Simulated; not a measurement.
The relaxed structure here is a generated cell of Ti: the first start was made by a random draw of sites in a space group, and the end was not matched to a known phase here, so it may be hypothetical. Known forms of Ti include space group No. 194.

The end point of a relaxation of Ti. Space group P6/mmm (No. 191), AFLOW prototype A_hP1_191_a (A_f, as in Sn). The numbers are results of r2SCAN (plane waves to 500 eV, PAW, scalar-relativistic), not measurements.

```xyz
1
Lattice="2.7186 0.0000 0.0000 -1.3593 2.3544 0.0000 0.0000 0.0000 2.7276" Properties=species:S:1:pos:R:3 pbc="T T T"
Ti     0.0000     0.0000     1.3638
```

```json
{
  "volume_per_atom": "17.46 Å³",
  "band_gap": "no gap (metallic)",
  "Density of states at the Fermi level": "about 0.86 states/eV/atom (0.05 eV Fermi–Dirac broadening, 20×20×17 k-mesh)",
  "shortest_distances": "Ti–Ti 2.72 Å",
  "k-mesh": "20×20×17"
}
```

Band energies at high-symmetry points (eV from the Fermi level; labels of this space group; no spin-orbit coupling), from −5 eV up to 2.3 eV:

```
point               energies
-----  ---------------------
Γ            -1.34 1.28 1.28
M      -2.55 -0.29 0.84 1.94
K          -0.63 -0.63 -0.09
A      -2.45 -0.93 1.67 1.67
L           -2.55 -1.25 1.99
H      -1.01 -1.01 1.13 1.13
```

No spin polarisation in the result.

The run could not lose the symmetry of its start, so the end can be a saddle point.
